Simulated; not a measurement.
MgPd5 (space group R32)

```xyz
6
Lattice="2.3832 1.3759 4.5153 -2.3832 1.3759 4.5153 0.0000 -2.7519 4.5153" Properties=species:S:1:pos:R:3 pbc="T T T"
Mg     0.0000     0.0000     0.0000
Pd    -0.7897     1.3678     6.7730
Pd    -0.7897    -1.3678     6.7730
Pd     1.5794     0.0000     6.7730
Pd     0.0000     0.0000     4.4964
Pd     0.0000     0.0000     9.0496
```

This relaxed cell (volume V₀) is scaled evenly in all directions, its shape held. The atoms relax within the cell's symmetry.

Level of theory: PBEsol (plane waves to 420 eV, PAW, scalar-relativistic). k mesh 12×12×12 (Γ-centred), Fermi-Dirac smearing 0.05 eV. Energies are smeared free energies. MgPd5 is run without spin polarisation. MgPd5 was relaxed with its symmetry unable to fall. This structure of MgPd5 comes from the Materials Project and wasn't matched to a measured cell, so whether it has been observed is unchecked. ΔE is measured from the relaxed starting cell.

Estimate the ΔE (meV/atom) for V/V₀ = 0.900, 0.920, 0.940, 0.960, 1.020, 1.040, 1.060, 1.080.


```tsv
V/V₀	ΔE (meV/atom)
0.900	96
0.920	59
0.940	32
0.960	13
1.020	3
1.040	11
1.060	25
1.080	42
```

(Under strain, the slope of the energy per volume gives the stress and its curvature an elastic modulus.)
